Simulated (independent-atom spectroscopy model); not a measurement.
**TeRh: electron backscattering and penetration**

Material: TeRh, density 9.81 g/cm³ (from a cell in the Crystallography Open Database). Monte Carlo simulation with 6000 electron tracks, free-atom Dirac elastic cross sections and the Joy-Luo stopping power; no straggling, secondaries or channelling.

Beam tilt 70° from the normal.

```csv
beam (keV),backscatter coefficient,mean exit energy / beam energy,depth holding 99 % of tracks (nm),median deposition depth (nm),radius holding 90 % of exits (nm)
7,0.64,0.82,170,39,91
10,0.64,0.83,280,69,160
15,0.65,0.84,540,140,310
```

Run: 0.79 s of CPU time on 1 thread of Intel(R) Xeon(R) Processor @ 2.60GHz (shared host), peak memory 0.87 GiB.
